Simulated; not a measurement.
Zr₂F₂N:
```xyz
5
Lattice="3.1447 0.0000 0.0000 -1.5724 2.7234 0.0000 0.0000 0.0000 37.0000" Properties=species:S:1:pos:R:3 pbc="T T F"
F      0.0000     0.0000    15.7508
Zr     1.5724     0.9078    17.1488
N      0.0000     0.0000    18.5000
Zr     0.0000     1.8156    19.8512
F      0.0000     0.0000    21.2492
```
The run is spin-polarised and weakly ferromagnetic, with a moment of about −0.14 μB on each Zr (24×24 k-mesh).
Free-standing layer in the xy plane with vacuum along z and no interaction between images.

Relaxed with PBE. Special points in fractions of this cell's reciprocal vectors: Γ (0.000, 0.000, 0.000); M (0.500, 0.000, 0.000); K (0.333, 0.333, 0.000).

**Question.** List the band energies nearest the Fermi level at these points for DFT-PBE with PAW potentials.

**Answer.** In eV from the Fermi level; about four levels below and three above (degenerate sets whole), none deeper than 8.9 eV; points with the same levels are listed once.

```tsv
k	below	above
Γ ↑	-5.10 -4.64 -4.64 -0.76	0.67 0.67 1.19
M ↑	-6.11 -4.97 -4.62 -2.18	0.69 2.16 3.27
K ↑	-5.50 -5.50 -4.94 -0.30 -0.30	2.46 2.46 2.46
Γ ↓	-5.13 -4.68 -4.68 -0.92	0.55 0.55 1.06
M ↓	-6.13 -5.00 -4.64 -2.32	0.50 2.05 3.18
K ↓	-5.52 -5.52 -4.97 -0.51 -0.51	2.36 2.36 2.42
```

Space group P-3m1 (M2XT2 MXene (hcp sites)-type). The layer was typed in or built on a layer type; whether it exists free-standing was not checked. The PBE relaxation kept the symmetry of its start; whether a distortion lowers the energy is not shown. The final state is weakly ferromagnetic, not a proven ground state: on an 18×18 k-mesh a ferromagnetic start lost its moment, so the spin splitting of the levels is not settled. No Hubbard U is applied. Spin–orbit coupling is left out wherever it is not named.

Potentials: the later of the program's two PAW sets.
